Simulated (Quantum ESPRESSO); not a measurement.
```yaml
crystal:
  lattice:
    - [5.92934, 0.00000, 0.00000]
    - [-2.96467, 5.13495, 0.00000]
    - [0.00000, 0.00000, 8.02207]
  atoms:
    - { symbol: Cs, position: [0.00000, 0.00000, 0.50397] }
    - { symbol: Cs, position: [0.00000, 0.00000, 0.99603] }
    - { symbol: Cs, position: [0.66667, 0.33333, 0.25000] }
    - { symbol: Cs, position: [0.33333, 0.66667, 0.75000] }
    - { symbol: Se, position: [0.33333, 0.66667, 0.25000] }
    - { symbol: S, position: [0.66667, 0.33333, 0.75000] }
```
The cell was made here from a computed Materials Project entry: one of 2 S replaced by Se, cell and atoms relaxed (PBE without dispersion, pw.x of a modified build of Quantum ESPRESSO, symmetry kept). The parent is Cs2S in P6₃/mmc; whether this form has been observed was not checked. The swapped cell is a model, not a known phase. Stability against distortions was not tested.

A lattice sum over point charges, one formal value an element (Cs +1, S -2, Se -2), with no Sternheimer factor, costs far less than a self-consistent run. Taken along the main axis of each site's self-consistent tensor, it gives:

```tsv
site	V along that axis, point charges (a.u.)
Cs1 (atoms 1, 2)	0.008
Cs2 (atom 3)	0.004
Cs3 (atom 4)	0.004
Se (atom 5)	-0.006
S (atom 6)	-0.007
```

**Question.** How do the values of the PAW reconstruction of the field gradient on a scalar-relativistic PBE ground state (Quantum ESPRESSO, JTH datasets) compare?

**Answer.** 
```csv
site,"Vzz, PAW (a.u.)",PAW over point charges
Cs1,0.754,91
Cs2,0.372,87
Cs3,0.287,79
Se,0.239,-37
S,0.081,-11
```
Along that axis the sign differs on Se, S.  Cores are frozen. Against all-electron runs on small test molecules, this scheme's |Vzz| missed by −3 % on S. Cs, Se had no test against all-electron runs. Spin–orbit coupling is left out, a limit on Cs.
